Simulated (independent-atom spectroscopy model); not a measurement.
# X-ray reflectivity of LiF / SiC

Model calculation of the specular X-ray reflectivity by Parratt recursion with Névot-Croce roughness and Henke factors; no beam divergence or background; θ is the grazing angle of incidence, not 2θ. Photon energy 8047.8 eV; layers from the top.

```
layer  density (g/cm³)  thickness (nm)  roughness of its top (nm)
  LiF             2.43            14.4                       0.42
  SiC             3.21       substrate                       0.97
```

(θ (°), log₁₀ R): (0.100, 0.00), (0.150, 0.00), (0.200, -0.01), (0.250, -0.07), (0.300, -1.53), (0.350, -1.48), (0.400, -1.79), (0.450, -2.35), (0.500, -3.06), (0.550, -2.97), (0.600, -2.79), (0.650, -2.84), (0.700, -3.09), (0.750, -3.50), (0.800, -3.83), (0.850, -3.73), (0.900, -3.63), (0.950, -3.69), (1.000, -3.89), (1.050, -4.17), (1.100, -4.36), (1.150, -4.33), (1.200, -4.29), (1.250, -4.35), (1.300, -4.50), (1.350, -4.69), (1.400, -4.82), (1.450, -4.84), (1.500, -4.85), (1.550, -4.91), (1.600, -5.02), (1.650, -5.15), (1.700, -5.25), (1.750, -5.31), (1.800, -5.35), (1.850, -5.41), (1.900, -5.50), (1.950, -5.60), (2.000, -5.68), (2.050, -5.75), (2.100, -5.81), (2.150, -5.88), (2.200, -5.95), (2.250, -6.04), (2.300, -6.11), (2.350, -6.19), (2.400, -6.25), (2.450, -6.33), (2.500, -6.40), (2.550, -6.48), (2.600, -6.55), (2.650, -6.63), (2.700, -6.70), (2.750, -6.77), (2.800, -6.85), (2.850, -6.92), (2.900, -7.00), (2.950, -7.07), (3.000, -7.15), (3.050, -7.22)

The reflectivity stays below one half from 0.3° on. Away from its ends the grid shows 4 minima deeper than 0.02 in log₁₀ R, and log₁₀ R is -7.2 at 3.05°.
